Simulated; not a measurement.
# CuAu-type ThIn

Computed with an electronic-structure code (plane waves, PAW, 420 eV cutoff): LDA, scalar-relativistic, no spin polarisation, 10×10×8 k-mesh, Gaussian smearing of 0.05 eV. The datasets are the program's generated set soft_2.

```cif
data_structure
_symmetry_space_group_name_H-M 'P4/mmm'
_symmetry_Int_Tables_number 123
_cell_length_a 3.4093
_cell_length_b 3.4093
_cell_length_c 4.5752
_cell_angle_alpha 90.000
_cell_angle_beta 90.000
_cell_angle_gamma 90.000
_cell_volume 53.18
loop_
_atom_site_label
_atom_site_type_symbol
_atom_site_symmetry_multiplicity
_atom_site_Wyckoff_symbol
_atom_site_fract_x
_atom_site_fract_y
_atom_site_fract_z
_atom_site_occupancy
Th1 Th 1 a 0.00000 0.00000 0.00000 1
In1 In 1 d 0.50000 0.50000 0.50000 1
```

The start was a prototype's sites filled with these elements. The Crystallography Open Database lists the compound in space group Pbcm, so this is a trial structure.

The cell above was scaled in volume, and shape and atoms were relaxed at each volume within its symmetry. Energies are counted from the cell above.

```csv
V (Å³/atom),ΔE (meV/atom),P from the stress (GPa)
25.527,11.61,3.63
26.059,2.81,1.72
26.590,0.00,0.00
27.122,2.62,-1.57
27.654,10.15,-2.97
```

**Question.** Do the energies and the pressures agree? Compare −ΔE/ΔV between neighbouring points (1 meV/Å³ = 0.1602 GPa) with the mean of their pressures.

**Answer.** 
| interval (Å³/atom) | −ΔE/ΔV (GPa) | mean P (GPa) |
| --- | --- | --- |
| 25.53 to 26.06 | 2.6 | 2.7 |
| 26.06 to 26.59 | 0.8 | 0.9 |
| 26.59 to 27.12 | -0.8 | -0.8 |
| 27.12 to 27.65 | -2.3 | -2.3 |
They differ by 0.02 GPa at most.

**Question.** What do the two routes give for V0, B0 and B0′?

**Answer.** A third-order Birch–Murnaghan fit of the energies: V0 = 26.59 Å³/atom, B0 = 82 GPa, B0′ = 4.0. A polynomial of P in ln V, with B = −dP/d ln V at P = 0: V0 = 26.59 Å³/atom, B0 = 82 GPa, B0′ = 4.0.

B0·V0 = 81.6 GPa × 26.59 Å³ = 13.54 eV/atom sets the scale: near the minimum ΔE ≈ ½ B0 V0 x², with x = V/V0 − 1, and a pressure of 0.8 GPa squeezes the volume by about 1 %. At the ends of the curve: x = −4.0 % predicts 10.8 meV/atom and the run gives 11.6; x = +4.0 % predicts 10.8 meV/atom and the run gives 10.1. The curve is steeper than the parabola on the compressed side and flatter on the expanded side: the bulk modulus rises with pressure.

Spin–orbit coupling, which matters for such heavy elements, is left out. The run is a metal.

Wall-clock times with 2 atoms in the input, where recorded: LDA fixed-volume relaxation (4 runs), 6.1 to 9.1 s each; LDA single point, 11 s. They ran on 4 threads (processor not recorded). Each time covers all that its run computed. The program was a development build.
